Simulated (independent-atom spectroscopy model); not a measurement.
Model calculation of the refractive index n = 1 − δ + i β from Henke atomic scattering factors, independent atoms; the tables cover 30 eV to 30 keV.

The intended calculation: TiGe₂O₆, density 3.974 g/cm³, photon energy 676.8 eV.

Problem. This was typed. What does the program do?

```yaml
formula: TiGe2O6
density: -3.974   # g/cm3
photon_energy: 676.8   # eV
```

Solution. It refuses the input: density must be positive. The density has a minus sign. The sound input gives δ = 1.343e-03 and β = 5.237e-04.
